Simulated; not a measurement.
HfSi$_{2}$ (C49 type, space group Cmcm)

```
HfSi2
1.0
    1.82509    -7.17553     0.00000
    1.82509     7.17553     0.00000
    0.00000     0.00000     3.63517
Si Hf
4 2
Direct
  0.94477   0.05523   0.75000
  0.05523   0.94477   0.25000
  0.24986   0.75014   0.75000
  0.75014   0.24986   0.25000
  0.60475   0.39525   0.75000
  0.39525   0.60475   0.25000
```

The slice is a (010) plane (indices of the conventional cell) through the point (0.605, 0.395, 0.750) (fractional), spanned by u = [001] and v = [110] in vectors of this cell: u (3.64 Å) and v (3.65 Å, at 90° to u). It covers one period; positions are fractions (u, v).

Level of theory: PBEsol (plane waves to 420 eV, PAW, scalar-relativistic). k mesh 13×13×13. Inside the PAW spheres the values are not all-electron values, and peaks at nuclei hang on which shells count as valence. HfSi2 is run without spin polarisation. HfSi2 was relaxed with its symmetry unable to fall. Relaxed HfSi2 has the space group of a phase filed in the COD or a table of measured cells, and wasn't matched to it further. Spin-orbit coupling is left out, though Hf is heavy. The PAW data are the program's earlier set.

Sketch the electrostatic potential energy of an electron, from the cell's mean on this plane as a map.


```
|xxxxxxxx  =*%@@@%*=  xxxxxxx|
|xxxxxxxx  =#%@@@%#=  xxxxxxx|
|xxxxxxxx .+#%@@@%#+. xxxxxxx|
|xxxxxxx  -+#%@@@%#+-  xxxxxx|
|xxxxxx  .=*#%%%%%#*=.  xxxxx|
|xxxxx   :=+**###**+=:   xxxx|
|xxxx   :==+++++++++==:   xxx|
|     .:====-:::::-====:.    |
|   .-====-:.xxxxx.:-====-.  |
|-==+++++=: xxxxxxx :=+++++==|
|***###*+-.xxxxxxxxx.-+*###**|
|%%%%%#*+:xxxxxxxxxxx:=*#%%%%|
|@@@@%%*=:xxxxxxxxxxx:=*%%@@@|
|@@@@@%*=:xxxxxxxxxxx:=*%@@@@|
|@@@@%%*=:xxxxxxxxxxx:=*%%@@@|
|%%%%%#*+:xxxxxxxxxxx:=*#%%%%|
|***###*+-.xxxxxxxxx.-+*###**|
|-==+++++=: xxxxxxx :=+++++==|
|   .-====-:.xxxxx.:-====-.  |
|     .:====-:::::-====:.    |
|xxxx   :==+++++++++==:   xxx|
|xxxxx   :=+**###**+=:   xxxx|
|xxxxxx  .=*#%%%%%#*=.  xxxxx|
|xxxxxxx  -+#%@@@%#+-  xxxxxx|
|xxxxxxxx .+#%@@@%#+. xxxxxxx|
|xxxxxxxx  =#%@@@%#=  xxxxxxx|
|xxxxxxxx  =*%@@@%*=  xxxxxxx|
|xxxxxxxx  =*%@@@%*=  xxxxxxx|
```
Scale: ten equal steps from 1.00 (start of ' ') to 9.30 (end of '@'), in the order ' .:-=+*#%@'. Values: electrostatic potential energy of an electron, from the cell's mean, in eV. The map has 28 points along u (one character each, u = 0 at the left) and 28 along v (v = 0 in the bottom row). Points within 1 Å of a nucleus are blanked (x), as the pseudised field means little there. Values under 1 eV are set to 1. The zero, the cell's mean, hangs on the PAW cores.
